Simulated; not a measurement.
Here is the system:

MgTe:
```
CELL_PARAMETERS angstrom
      4.23622     0.00000     0.00000
      0.00000     4.23622     0.00000
      0.00000     0.00000     7.76156
ATOMIC_POSITIONS crystal
  Mg 0.00000 0.50000 0.00000
  Mg 0.50000 0.00000 0.50000
  Te 0.00000 0.00000 0.25000
  Te 0.00000 0.00000 0.75000
```

This is the HSE06-relaxed structure.

Q: All from HSE06 in a plane-wave PAW code, unless another level is named. Estimate the Bader charges.

A: Mg +1.58, Te -1.58 e.

Space group P4_2/mmc. The cell is a constructed one: a structure type filled with these elements; neither database checked (COD, Materials Project) lists it. COD files the formula under space group No. 186, so this cell is another polymorph or a model. Its standing as an ambient phase is unchecked. The cell was relaxed with HSE06 under the symmetry of its start; whether a distortion lowers the energy is not shown. Scalar-relativistic: spin–orbit coupling is off unless named, which matters more the heavier the elements.

Potentials: the later of the program's two PAW sets.
